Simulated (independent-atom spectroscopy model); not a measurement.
Ion backscattering of AlAg₉S₆

Material: AlAg₉S₆, density 5.603 g/cm³ (from a DFT-relaxed cell). Calculated for a thin film: kinematic factor at the mean atomic weight, Rutherford cross section in the laboratory frame with L'Ecuyer screening, area = atoms × cross section. Energy loss, isotope splitting and nuclear resonances are left out, resolution is ideal, and atoms about as light as the ion give no peak.

Conditions: 2 MeV ⁴He ions, scattering angle 170°.

```
energy (keV)  assignment  relative intensity  kinematic factor  cross section (b/sr)
        1105          Al                0.82            0.5525                 0.212
        1215           S                 7.6            0.6076                 0.326
        1726          Ag               100.0            0.8630                  2.87
```

**Question.** How do the shares of the listed intensity compare with the atomic fractions?

**Answer.** Ag: 92.3 % of the intensity, 56.2 % of the atoms; S: 7.0 % of the intensity, 37.5 % of the atoms; Al: 0.8 % of the intensity, 6.2 % of the atoms. The Rutherford cross section grows roughly as Z².
